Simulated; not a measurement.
Relaxing V2Sn

Level of theory: DFT r2SCAN, scalar-relativistic, plane waves, PAW. Settings: 500 eV cutoff, 10×10×10 k-mesh, Gaussian smearing of 0.10 eV, no spin polarisation.

What was changed in Ta2Si: Si → Sn, Ta → V on all its sites, cell and atoms relaxed.

Command:

```bash
dft run input.yaml --threads 1 --pin off --max-ram 2560MiB --backend cpu --events-out ev --progress --plain --runs-dir out
```

Input:

```yaml
crystal:
  lattice:
    - [-3.0378552184, 3.0378552184, 2.7561904922]
    - [3.0378552184, -3.0378552184, 2.7561904922]
    - [3.0378552184, 3.0378552184, -2.7561904922]
  atoms:
    - { symbol: V, position: [0.6239519998, 0.8760480002, 0.5] }
    - { symbol: V, position: [0.8760480002, 0.3760480002, 0.2520960004] }
    - { symbol: V, position: [0.3760480002, 0.1239519998, 0.5] }
    - { symbol: V, position: [0.1239519998, 0.6239519998, 0.7479039996] }
    - { symbol: Sn, position: [0.25, 0.25, 0.0] }
    - { symbol: Sn, position: [0.75, 0.75, 0.0] }
basis:
  ecutwfc: 500
kpoints:
  mp_grid: { grid: [10, 10, 10] }
hamiltonian:
  xc: r2scan
scf:
  occupations: { method: gaussian, width: 0.1 }
output:
  forces: true
  stress: true
  eigenvalues: true
relax:
  adjacent_minimum: "off"
  f_tol: 0.01
  max_steps: 60
  cell: { stress_tol: 0.1 }
```

F is the free energy. Steps run on the plane waves of an earlier cell, but the last one, and at times one on the way, on a freshly chosen basis, so a repeated geometry can differ a little in energy.

Steps:

```
step F − F(1) (eV) largest force component (eV/Å) V (Å³/atom) P (GPa)
   1         0.0000                           0.026       16.957    -0.05
   2        -0.0002                           0.017       16.958     0.02
   3        -0.0003                           0.011       16.968    -0.06
   4        -0.0004                           0.001       16.956     0.06
   5        -0.0004                           0.001       16.956     0.06
```

Relaxed structure:

```yaml
crystal:
  lattice:
    - [-3.03986, 3.03986, 2.75229]
    - [3.03986, -3.03986, 2.75229]
    - [3.03986, 3.03986, -2.75229]
  atoms:
    - { symbol: V, position: [0.62348, 0.87652, 0.50000] }
    - { symbol: V, position: [0.87652, 0.37652, 0.25304] }
    - { symbol: V, position: [0.37652, 0.12348, 0.50000] }
    - { symbol: V, position: [0.12348, 0.62348, 0.74696] }
    - { symbol: Sn, position: [0.25000, 0.25000, 0.00000] }
    - { symbol: Sn, position: [0.75000, 0.75000, 0.00000] }
```

The structure is tetragonal, space group I4/mcm (No. 140). Conventional cell: a = 6.080 Å, b = 6.080 Å, c = 5.505 Å, α = 90.00°, β = 90.00°, γ = 90.00°. V (site symmetry m2m) is surrounded by 1 V at 2.12 Å. Sn (site symmetry 422) has 2 Sn at 2.75 Å and 8 V at 2.77 Å as nearest neighbours.

The run converged. Time: 9.8 min on 1 thread of Intel(R) Xeon(R) Processor @ 2.50GHz (Skylake/Cascade Lake), with other jobs on the host, peak memory 0.98 GiB.